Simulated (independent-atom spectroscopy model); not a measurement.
## X-ray reflectivity of C / WO₃ / ZrN / SiO₂

Calculated: specular X-ray reflectivity by Parratt recursion with Névot-Croce roughness and Henke factors; no beam divergence or background; θ is the grazing angle of incidence, not 2θ. Photon energy 6930.3 eV; layers from the top.

| layer | density (g/cm³) | thickness (nm) | roughness of its top (nm) |
| --- | --- | --- | --- |
| C | 2.13 | 5.13 | 0.93 |
| WO₃ | 7.11 | 2.22 | 0.23 |
| ZrN | 7.03 | 3.89 | 0.4 |
| SiO₂ | 2.2 | substrate | 0.92 |

(θ (°), log₁₀ R): (0.100, -0.01), (0.150, -0.01), (0.200, -0.02), (0.250, -0.04), (0.300, -0.14), (0.350, -0.28), (0.400, -0.48), (0.450, -0.74), (0.500, -1.03), (0.550, -1.31), (0.600, -1.55), (0.650, -1.74), (0.700, -1.92), (0.750, -2.13), (0.800, -2.40), (0.850, -2.75), (0.900, -3.22), (0.950, -3.61), (1.000, -3.48), (1.050, -3.26), (1.100, -3.15), (1.150, -3.12), (1.200, -3.16), (1.250, -3.25), (1.300, -3.37), (1.350, -3.52), (1.400, -3.69), (1.450, -3.86), (1.500, -4.03), (1.550, -4.19), (1.600, -4.31), (1.650, -4.39), (1.700, -4.41), (1.750, -4.39), (1.800, -4.36), (1.850, -4.32), (1.900, -4.31), (1.950, -4.31), (2.000, -4.33), (2.050, -4.37), (2.100, -4.42), (2.150, -4.48), (2.200, -4.55), (2.250, -4.62), (2.300, -4.69), (2.350, -4.76), (2.400, -4.82), (2.450, -4.88), (2.500, -4.93), (2.550, -4.98)

The reflectivity stays below one half from 0.4° on. Away from its ends the grid shows 2 minima deeper than 0.02 in log₁₀ R, and log₁₀ R is -5.0 at 2.55°.
